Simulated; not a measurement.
Computed with DFT PBE, scalar-relativistic, plane waves, PAW. All cells share a 420 eV cutoff and Γ-centred k meshes spaced at most about 0.3 Å⁻¹ (about 0.25 or finer for metals, 2π included). No spin polarisation.

The zero of energy is the elements' standard structures at the same level; no fitted shifts are applied.

All energies are static (0 K, no zero-point motion).

The competitors are the elements and 12 reference phases of this chemical system (from databases or known types, among them Ge2Mo, Ge3Mo5, GeMo3, Ti3Ge, Ti5Ge3, Ti5Ge4, Ti6Ge5, TiGe), relaxed at the same level; other known phases may be missing.

Task: Suggest a crystal containing Ti, Ge and Mo that lies within 0.1 eV/atom of the hull of database phases or under it, and is metallic.

Result: TiGe₄Mo, space group Cmmm (No. 65), at -0.220 eV/atom against the elements, with no gap on its mesh. Ti is surrounded by 10 Ge at 2.73–2.82 Å and 4 Mo at 3.35 Å; around Ge on its first site lie 5 Ge at 2.71–2.81 Å, 2 Ti at 2.73 Å, 3 Mo at 2.74–2.85 Å and 4 Ge at 3.35 Å; Ge on its second site has 2 Mo at 2.74 Å, 3 Ti at 2.75–2.82 Å, 5 Ge at 2.76–2.78 Å and 4 Ge at 3.35 Å; Mo is surrounded by 10 Ge at 2.74–2.85 Å and 4 Ti at 3.35 Å.

```xyz
6
Lattice="2.3777 -4.2061 0.0000 2.3777 4.2061 0.0000 0.0000 0.0000 4.7292" Properties=species:S:1:pos:R:3 pbc="T T T"
Ti    2.3777    0.0000    2.3646
Ge    2.3777   -1.3548    0.0000
Ge    2.3777    2.8238    2.3646
Ge    2.3777    1.3548    0.0000
Ge    2.3777   -2.8238    2.3646
Mo    0.0000    0.0000    0.0000
```

The lowest competing mixture:

```
phase    space group  source  share of atoms  ΔE_f (eV/atom)
Ge2Mo  Pnma (No. 62)     COD          0.5000          -0.162
TiGe2  Fddd (No. 70)     COD          0.5000          -0.424
```

The candidate lies 73 meV/atom above it. The candidate matches no cell in the subsets of the Crystallography Open Database and the Materials Project at hand. It is metastable at best. Whether it is a true minimum wasn't tested by phonons. The answer needn't be unique; the calculation gave this one.
